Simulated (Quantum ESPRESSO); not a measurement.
## Quadrupole interaction in HfO2 (changed cell)

```xyz
6
Lattice="4.8617 0.0000 0.0000 0.0000 4.8617 0.0000 0.0000 0.0000 3.1413" Properties=species:S:1:pos:R:3 pbc="T T T"
Hf     0.0000     0.0000     0.0000
Hf     2.4308     2.4308     1.5707
O      0.9540     3.9076     1.5707
O      3.9076     0.9540     1.5707
O      3.3849     3.3849     0.0000
O      1.4768     1.4768     0.0000
```
The cell was made here from a computed Materials Project entry: strained by -2 % along the unique axis and by +1 % across it, atoms relaxed (PBE without dispersion, pw.x of a modified build of Quantum ESPRESSO, symmetry kept). The parent is HfO2 in P4₂/mnm; whether this form has been observed was not checked. Stability against distortions was not tested. The run has no spin polarisation.

Principal values are ordered |Vxx| ≤ |Vyy| ≤ |Vzz|, η = (Vxx − Vyy)/Vzz, and C_Q = eQVzz/h is given by its size. Cores are frozen. Against all-electron runs on small test molecules, this scheme's |Vzz| missed by −2 to +6 % on O. Hf had no test against all-electron runs. Spin–orbit coupling is left out, a limit on Hf.

Quadrupole moments taken as inputs (sizes, barn, from the tables of PySCF and pymatgen): ¹⁷⁷Hf 3.37, ¹⁷O 0.0256.

### Question
What do the calculations give at each independent site (field gradients by the PAW reconstruction of the field gradient on a scalar-relativistic PBE ground state (Quantum ESPRESSO, JTH datasets), 22.5 Ha, k-mesh 5×5×7 through Γ)?

### Answer
| site | site symmetry | Vzz (a.u.) | η_Q | ∣C_Q∣ (MHz) |
|---|---|---|---|---|
| Hf (atoms 1, 2) | mmm | -1.369 | 0.35 | 1080 (¹⁷⁷Hf) |
| O (atoms 3, 4, 5, 6) | m2m | -0.161 | 0.89 | 0.97 (¹⁷O) |
